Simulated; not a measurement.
Input:

Input:
```yaml
crystal:
  lattice:
    - [3.1862978669, 0.0, 0.0]
    - [-1.5931489335, 2.7594148968, 0.0]
    - [0.0, 0.0, 38.0]
  periodic: [true, true, false]
  atoms:
    - { symbol: Te, position: [0.3333333333, 0.6666666667, 0.4237794407] }
    - { symbol: V, position: [0.6666666667, 0.3333333333, 0.4761232892] }
    - { symbol: N, position: [0.0, 0.0, 0.5] }
    - { symbol: V, position: [0.3333333333, 0.6666666667, 0.5238767108] }
    - { symbol: Te, position: [0.6666666667, 0.3333333333, 0.5762205593] }
kpoints:
  mp_grid: { grid: [24, 24, 1] }
hamiltonian:
  xc: r2scan
  dispersion: d4
  pseudopotentials: { kind: paw }
scf:
  occupations: { method: gaussian, width: 0.05 }
relax:
  f_tol: 0.005
  max_steps: 150
output:
  eigenvalues: true
  stress: true
  write_potential: true
  volumetric_format: []
```

Output (shortened):

```
WARN output.stress: scf.convergence.dr2_threshold = 2.5e-8 eV (the default of a walk held to its f_tol) is looser than the 5e-10 eV advised for a printed …
Pseudopotential: Te, paw, valence charge 16
Pseudopotential: V, paw, valence charge 13
Pseudopotential: N, paw, valence charge 5
Functional definition: r2SCAN
Crystal: 5 atoms, lattice volume = 334.108 Å³
Basis set: ecut = 500 eV, 8449 PW (Γ), exchange–correlation on 96×96×1152 points (64 copies of the dense FFT grid, shifted against one another)
Bands: 38, of which v1, the nominal top of the filled ones, is band 32 counted from 1 (31 counted from 0)
Symmetry: 12 space group operations
Space group: P-3m1 (ITA 164), of the structure as read, at distance tolerance 6.9e-5 Å
k-points: 61 of 576
SCF 1 converged in 7 iterations: F = -20212.126446 eV  dr2 = 5.30e-7
relax step   1: F+E_penalty+E_count = -20212.12644615 eV  Δ(F+E_penalty+E_count) = +0.000e0 eV  max|allowed force component| = 2.637e-1 eV/Å  Δτ_max = 0.0000 Å  (7 SCF iters, dr2 threshold 6.25e-7 eV, accepted)
Crystal: 5 atoms, lattice volume = 334.108 Å³
SCF 2 converged in 5 iterations: F = -20212.129647 eV  dr2 = 2.05e-6
relax step   2: F+E_penalty+E_count = -20212.12964683 eV  Δ(F+E_penalty+E_count) = -3.201e-3 eV  max|allowed force component| = 3.226e-1 eV/Å  Δτ_max = 0.0849 Å  (5 SCF iters, dr2 threshold 4.35e-6 eV, accepted)
Crystal: 5 atoms, lattice volume = 334.108 Å³
SCF 3 converged in 5 iterations: F = -20212.143589 eV  dr2 = 3.75e-6
  Residual-converged pass: ⟨swp⟩=1.0  Hψ=2564  notcnv=0  max |occ|·‖R‖ = 7.1e-9 eV (tolerance 1.0e-8 eV)  dr2=3.75e-6  dr2_τ=2.26e-8  dr2_onsite=4.22e-8  max |Δocc| = 4.0e-10
relax step   3: F+E_penalty+E_count = -20212.14358937 eV  Δ(F+E_penalty+E_count) = -1.394e-2 eV  max|allowed force component| = 1.533e-1 eV/Å  Δτ_max = 0.0401 Å  (5 SCF iters, dr2 threshold 6.50e-6 eV, accepted)
Crystal: 5 atoms, lattice volume = 334.108 Å³
SCF 4 converged in 5 iterations: F = -20212.144567 eV  dr2 = 2.85e-6
  Residual-converged pass: ⟨swp⟩=1.0  Hψ=2563  notcnv=0  max |occ|·‖R‖ = 7.1e-9 eV (tolerance 1.0e-8 eV)  dr2=2.85e-6  dr2_τ=3.57e-7  dr2_onsite=2.95e-7  max |Δocc| = 3.2e-10
relax step   4: F+E_penalty+E_count = -20212.14456657 eV  Δ(F+E_penalty+E_count) = -9.772e-4 eV  max|allowed force component| = 4.950e-2 eV/Å  Δτ_max = 0.0100 Å  (5 SCF iters, dr2 threshold 5.31e-6 eV, accepted)
Crystal: 5 atoms, lattice volume = 334.108 Å³
SCF 5 converged in 5 iterations: F = -20212.144700 eV  dr2 = 1.36e-7
relax step   5: F+E_penalty+E_count = -20212.14470000 eV  Δ(F+E_penalty+E_count) = -1.334e-4 eV  max|allowed force component| = 3.219e-3 eV/Å  Δτ_max = 0.0024 Å  (5 SCF iters, dr2 threshold 2.55e-7 eV, accepted)
Crystal: 5 atoms, lattice volume = 334.108 Å³
SCF 6 converged in 3 iterations: F = -20212.144700 eV  dr2 = 8.59e-10
relax step   6: F+E_penalty+E_count = -20212.14470009 eV  Δ(F+E_penalty+E_count) = -9.549e-8 eV  max|allowed force component| = 3.113e-3 eV/Å  Δτ_max = 0.0000 Å  (3 SCF iters, accepted)
Crystal: 5 atoms, lattice volume = 334.108 Å³
SCF 7 converged in 2 iterations: F = -20212.144700 eV  dr2 = 1.04e-9
WARN: The output density's exchange-correlation potential varies sharply where the density is thin …
SCF converged after 2 iterations
Stability not checked: this state was not tested for a lower state beside it, because too few of the mixer's solves of this state at the end of the SCF gave a …
Free energy (F): -20212.144700 eV
Harris-Foulkes:  -20212.144700 eV  (|F-HF|=1.38e-10)
Internal energy: -20212.142458 eV  (E = F + TS)
E sigma→0 (E₀):  -20212.143579 eV
Entropy (-TS):   -0.002242 eV (-0.448 meV/atom)
Fermi energy:    -3.981286 eV
--- Per-component energies (eV) ---
  E_band       = -1934.942605
  E_kinetic    = 1173.308799
  E_local      = -287045.210626  (includes V_loc(G=0)·N_el)
  E_nonlocal   = -665.632271
  E_hartree    = 143227.623629
  E_xc         = -546.961005
  E_vxc        = -681.826432  (∫ρ·V_xc dr)
  E_paw        = -11745.863704  (= ΣΔE_a)
  E_vpaw       = -1214.182285  (= ΣTr[D̂ρ^β])
  E_aug_tail   = 0.000291  (compensation charges beyond the density's cutoff)
  E_vtau       = 43.352003  (kinetic-family band-sum trace: ∫τ·v_τ [+ j·A + Jᵃ·Aᵃ] dr)
  E_ewald      = 135391.214600
  E_disp       = -0.630755  (pairwise vdW)
  E_core_change = 0.008585  (= ΣΔE_core)
  E_smearing   = -0.002242  (= −TS)
  E_closure    =  0.000000  (closes the sum)
  Σ components = -20212.144700   (vs F -20212.144700, Δ=0.00e0)
--- Forces (eV/Å), atoms counted from 1 ---
  atom   1  Te     0.00000000     0.00000000    -0.00014803
  atom   2  V      0.00000000     0.00000000     0.00309832
  atom   3  N      0.00000000     0.00000000     0.00000000
  atom   4  V      0.00000000     0.00000000    -0.00309832
  atom   5  Te     0.00000000     0.00000000     0.00014803
  max |Σ_I F_I| component: 3.70e-17 eV/Å
--- 2D stress c σ (N/m, compression-positive) ---
        5.360154       0.000000       0.000000
        0.000000       5.360154       0.000000
        0.000000       0.000000       0.000000
  P = ½ c Tr σ = 5.3602 N/m
--- Band table (eV; the first three rows and the last of 61) ---
  k-point 0: bands = ["-71.5050", "-71.3815", "-44.4809", "-44.1673", "-44.1673", "-44.0453", "-44.0344", "-44.0344", "-42.3326", "-42.3326", "-42.3325", "-42.3325", "-42.2275", "-42.2272", "-42.2154", "-42.2154", "-42.2153", "-42.2153", "-21.5711", …
  k-point 1: bands = ["-71.5043", "-71.3817", "-44.4804", "-44.1737", "-44.1691", "-44.0432", "-44.0357", "-44.0340", "-42.3326", "-42.3325", "-42.3314", "-42.3313", "-42.2268", "-42.2265", "-42.2157", "-42.2157", "-42.2155", "-42.2153", "-21.5562", …
  k-point 2: bands = ["-71.5021", "-71.3823", "-44.4789", "-44.1909", "-44.1742", "-44.0425", "-44.0352", "-44.0327", "-42.3327", "-42.3327", "-42.3278", "-42.3277", "-42.2246", "-42.2244", "-42.2169", "-42.2168", "-42.2157", "-42.2156", "-21.5130", …
  k-point 60: bands = ["-71.4250", "-71.4250", "-44.4066", "-44.4066", "-44.3765", "-44.0779", "-44.0371", "-44.0371", "-42.2945", "-42.2945", "-42.2929", "-42.2929", "-42.2334", "-42.2325", "-42.2294", "-42.2294", "-42.1811", "-42.1811", "-20.7398", …
  ° read free of the cell's end (the report's vacuum.weakly_bound_levels)
--- Relaxed structure (6 steps of the walk, 6 accepted, 0 SCFs on fresh bases) ---
  F+E_penalty+E_count = -20212.14470009 eV   max|allowed force component| = 3.113e-3 eV/Å
  cell:  # Å, volume = 334.1081 Å³
    - [3.1862978669233435, 2.886757403969179e-11, 0.0]
    - [-1.5931489334866717, 2.75941489676535, 0.0]
    - [0.0, 0.0, 38.0]
  atoms:
    - { symbol: Te, position: [0.3333333333333333, 0.6666666666666666, 0.4225894680580614] }
    - { symbol: V, position: [0.6666666666666667, 0.3333333333333333, 0.47546827296118227] }
    - { symbol: N, position: [0.0, 0.0, 0.5] }
    - { symbol: V, position: [0.3333333333333333, 0.6666666666666666, 0.5245317270388178] }
    - { symbol: Te, position: [0.6666666666666667, 0.3333333333333333, 0.5774105319419386] }
```

Cost: roughly 8 core-minutes on shared cores.

This run is a variant of the relaxed cell: strain -2 % along x, -2 % along y, atoms relaxed.

The layer was typed in or built on a layer type; whether it exists free-standing was not checked. The strained cell was held fixed and its symmetry kept while the atoms relaxed. The run is without spin polarisation: no magnetic order was tried, though vanadium may carry moments here, so a lower magnetic state is possible.

Potentials: the later of the program's two PAW sets.

The program is a plane-wave DFT code.
